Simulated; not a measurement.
This input for ThAs in the zincblende structure was spoiled on purpose:

```yaml
crystal:
  lattice:
    - [0.0, 3.2758135768, 3.2758135768]
    - [3.2758135768, 0.0, 3.2758135768]
    - [3.2758135768, 3.2758135768, 0.0]
  atoms:
    - { symbol: Th, position: [0.0, 0.0, 0.0] }
    - { symbol: As, position: [0.25, 0.25, 0.25] }
basis:
  ecutwfc: "400 K"
  ecutrho_ratio: 4
kpoints:
  mp_grid: { grid: [8, 8, 8] }
hamiltonian:
  xc: pbesol
scf:
  occupations: { method: gaussian, width: 0.05 }
  max_iter: 50
output:
  forces: true
  stress: true
```

Launched as:
```sh
dft run input.yaml --threads 4 --pin off --max-ram 4096MiB --backend cpu --events-out ev --progress --plain --runs-dir out
```

Problem. What is wrong with it?

Solution. A cutoff in the wrong unit. Against the sound input: basis.ecutwfc: 420 → "400 K" (the cap on iterations is only a precaution).

What the program printed:

```
Error: inconsistent input (basis.ecutwfc, kpoints): the smallest per-k basis holds n_pw = 0 plane waves (k-point 1, counted from 0 among those solved) but the deck needs at least 15 band(s) per channel, and no run solves more bands than the smallest per-k basis has plane waves; raise basis.ecutwfc until the smallest per-k basis, which caps the automatic band count, holds at least 15 plane waves
```

The input was refused before any iteration. It ran for 0.14 s on 4 threads of Arm Neoverse V1 (shared host), peak memory 0.09 GiB. The run before the change (PBEsol, 420 eV, 8×8×8 mesh) gave:

| run | P (GPa) | gap on the mesh (eV) | cell moment (μB) | largest force component (eV/Å) |
| --- | --- | --- | --- | --- |
| sound | 0.0 | metal | – | 0.000 |

The start was a prototype's sites filled with these elements. The Crystallography Open Database lists the compound in space group Fm-3m (rock salt), so this is a trial structure.

Of that run: The cell is a metal with an odd number of electrons, and spin polarisation wasn't tried.
